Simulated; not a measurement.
Al$_{2}$HgSe$_{4}$ in space group I-4 (No. 82; Al on 2d, Al on 2b, Hg on 2a, Se on 8g) under volume change, r²SCAN (plane waves, PAW), shape and atoms relaxed at each volume.

| V (Å³/atom) | E − E(relaxed) (meV/atom) | P (GPa) | gap on the k-mesh (eV) |
|---|---|---|---|
| 23.741 | 30.1 | 4.50 | 2.14 |
| 24.524 | 12.6 | 2.74 | 2.07 |
| 25.306 | 3.0 | 1.25 | 2.01 |
| 26.089 | 0.0 | 0.00 | 1.94 |
| 26.872 | 2.7 | -1.06 | 1.87 |
| 27.654 | 10.1 | -1.98 | 1.76 |
| 28.437 | 21.7 | -2.77 | 1.63 |

Task: What does a third-order Birch–Murnaghan fit give for V₀, B₀ and B′?

Result: V₀ = 26.09 Å³/atom, B₀ = 38.7 GPa, B′ = 4.4.

Task: How does the gap respond to pressure, on average over the whole range of volumes in the table?

Result: dE_g/d ln V ≈ -2.8 eV, so dE_g/dP = −(dE_g/d ln V)/B₀ ≈ 71 meV/GPa (for the gap sampled on this mesh). The slope isn't constant: the gap changes faster with volume in the expanded cells than around equilibrium, where the response is weaker than this average.

The first step of the workflow began from a Materials Project structure, measured or hypothetical; the Crystallography Open Database files this formula in space group No. 82, but the cells were not matched. Its standing as an ambient phase is unchecked. The r²SCAN relaxation kept the symmetry of its start; its stability against distortions is not shown here. Spin–orbit coupling is left out wherever it is not named.

Potentials: the later of the program's two PAW sets.
